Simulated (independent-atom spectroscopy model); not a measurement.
## X-ray reflectivity of SiC / Rh / SrTiO₃

Calculated: specular X-ray reflectivity by Parratt recursion with Névot-Croce roughness and Henke factors; no beam divergence or background; θ is the grazing angle of incidence, not 2θ. Photon energy 8047.8 eV; layers from the top.

```tsv
layer	density (g/cm³)	thickness (nm)	roughness of its top (nm)
SiC	2.78	2.33	0.35
Rh	11.75	19.4	0.58
SrTiO₃	5.12	substrate	0.59
```

(θ (°), log₁₀ R): (0.100, -0.01), (0.150, -0.02), (0.200, -0.03), (0.250, -0.04), (0.300, -0.05), (0.350, -0.07), (0.400, -0.11), (0.450, -0.23), (0.500, -0.86), (0.550, -1.04), (0.600, -1.38), (0.650, -2.36), (0.700, -1.80), (0.750, -1.98), (0.800, -3.03), (0.850, -2.88), (0.900, -2.50), (0.950, -2.74), (1.000, -3.73), (1.050, -3.78), (1.100, -3.12), (1.150, -3.13), (1.200, -3.63), (1.250, -5.00), (1.300, -3.60), (1.350, -3.38), (1.400, -3.65), (1.450, -4.52), (1.500, -3.98), (1.550, -3.64), (1.600, -3.79), (1.650, -4.39), (1.700, -4.34), (1.750, -3.96), (1.800, -4.03), (1.850, -4.49), (1.900, -4.72), (1.950, -4.35), (2.000, -4.35), (2.050, -4.74), (2.100, -5.15), (2.150, -4.81), (2.200, -4.76), (2.250, -5.11), (2.300, -5.68), (2.350, -5.37), (2.400, -5.27), (2.450, -5.60), (2.500, -6.37), (2.550, -6.02)

The reflectivity stays below one half from 0.5° on. Away from its ends the grid shows 10 minima deeper than 0.02 in log₁₀ R, and log₁₀ R is -6.0 at 2.55°.
